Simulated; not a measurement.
GaCuSe₂:
Space group I-42d (No. 122); a = b = 5.6083 Å, c = 11.0975 Å, α = β = γ = 90.00°

```tsv
atom	site	symmetry	x	y	z
Cu	4a	-4..	0.0000	0.0000	0.0000
Ga	4b	-4..	0.0000	0.0000	0.5000
Se	8d	.2.	0.2500	0.2537	0.3750
```
(The calculation used a cell of 8 atoms; values per cell refer to that cell.)

Relaxed at zero pressure with the unnamed program at the r²SCAN level (PAW).

**Question.** The volume is raised by 9 % and shape and atoms relax at that volume. What pressure results, and how do the axes share the change?

**Answer.** -4.9 GPa; a 2.9 %, b 2.9 %, c 2.9 %; the energy rises by 33 meV/atom.

**Question.** The gap sampled on the k-mesh is 0.57 eV before. And after?

**Answer.** 0.21 eV.

**Question.** Give the new structure.

**Answer.** 
Space group I-42d (No. 122); a = b = 5.773 Å, c = 11.417 Å, α = β = γ = 90.00°

```json
[
 {"atom": "Cu", "site": "4a", "symmetry": "-4..", "x": "0.0000", "y": "0.0000", "z": "0.0000"},
 {"atom": "Ga", "site": "4b", "symmetry": "-4..", "x": "0.0000", "y": "0.0000", "z": "0.5000"},
 {"atom": "Se", "site": "8d", "symmetry": ".2.", "x": "0.2500", "y": "0.2509", "z": "0.3750"}
]
```

The phase is kept; no other phase was compared at this pressure.

The cell was relaxed with r²SCAN under the symmetry of its start. No spin polarisation was allowed. Scalar-relativistic: spin–orbit coupling is off unless named, which matters more the heavier the elements.

Potentials: the later of the program's two PAW sets.
